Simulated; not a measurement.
A starting guess for Au:

```
CELL_PARAMETERS angstrom
      0.00000     2.04000     2.04000
      2.04000     0.00000     2.04000
      2.04000     2.04000     0.00000
ATOMIC_POSITIONS crystal
  Au 0.00000 0.00000 0.00000
```

Problem. What pressure does the unnamed program at the PBE level (PAW) find here?

Solution. 9.3 GPa.

Problem. Cell and atoms are relaxed under the start's symmetry. What changes?

Solution. The volume grows by 5.8 % and the energy changes by -27 meV/atom; space group Fm-3m. Structure at the end of this first relaxation, on a 14×14×14 k-mesh:
```
CELL_PARAMETERS angstrom
      0.00000     2.07848     2.07848
      2.07848     0.00000     2.07848
      2.07848     2.07848     0.00000
ATOMIC_POSITIONS crystal
  Au 0.00000 0.00000 0.00000
```

The cell was relaxed with PBE under the symmetry of its start. Spin–orbit coupling is left out wherever it is not named.

Potentials: the earlier of the program's two PAW sets.
